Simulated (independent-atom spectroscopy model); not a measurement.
**X-ray reflectivity of V / SiO₂**

Model calculation of the specular X-ray reflectivity by Parratt recursion with Névot-Croce roughness and Henke factors; no beam divergence or background; θ is the grazing angle of incidence, not 2θ. Photon energy 8047.8 eV; layers from the top.

| layer | density (g/cm³) | thickness (nm) | roughness of its top (nm) |
| --- | --- | --- | --- |
| V | 5.23 | 3.13 | 0.57 |
| SiO₂ | 2.2 | substrate | 0.26 |

(θ (°), log₁₀ R): (0.100, -0.03), (0.150, -0.05), (0.200, -0.09), (0.250, -0.68), (0.300, -0.99), (0.350, -1.20), (0.400, -1.38), (0.450, -1.54), (0.500, -1.68), (0.550, -1.82), (0.600, -1.95), (0.650, -2.08), (0.700, -2.22), (0.750, -2.35), (0.800, -2.49), (0.850, -2.63), (0.900, -2.77), (0.950, -2.93), (1.000, -3.09), (1.050, -3.26), (1.100, -3.44), (1.150, -3.65), (1.200, -3.87), (1.250, -4.13), (1.300, -4.44), (1.350, -4.84), (1.400, -5.40), (1.450, -6.43), (1.500, -5.99), (1.550, -5.41), (1.600, -5.12), (1.650, -4.94), (1.700, -4.84), (1.750, -4.77), (1.800, -4.74), (1.850, -4.72), (1.900, -4.73), (1.950, -4.75), (2.000, -4.78), (2.050, -4.83), (2.100, -4.88), (2.150, -4.95), (2.200, -5.02), (2.250, -5.11), (2.300, -5.20), (2.350, -5.30), (2.400, -5.41), (2.450, -5.52), (2.500, -5.64), (2.550, -5.76), (2.600, -5.88), (2.650, -5.99), (2.700, -6.09), (2.750, -6.17), (2.800, -6.23), (2.850, -6.27), (2.900, -6.29), (2.950, -6.30), (3.000, -6.31), (3.050, -6.32)

The reflectivity stays below one half from 0.25° on. Away from its ends the grid shows 1 minimum deeper than 0.02 in log₁₀ R, and log₁₀ R is -6.3 at 3.05°.
